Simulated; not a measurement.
Question: CaTiO₃ (cubic perovskite, space group No. 221) is relaxed with plane-wave PAW PBE. What lattice parameters of the conventional cell result?

Answer: a = 3.882 Å.

Question: Is it a metal or does it have a gap at this level?

Answer: A gap of 1.89 eV, indirect.

Space group Pm-3m (cubic perovskite). The cell is a constructed one: a structure type filled with these elements; the Crystallography Open Database files this formula in space group No. 221, but the cells were not matched. Whether it is the stable phase at ambient conditions was not checked. The PBE relaxation kept the symmetry of its start. At this level the phase is dynamically unstable (imaginary phonons). No spin polarisation was allowed.

Potentials: the later of the program's two PAW sets.
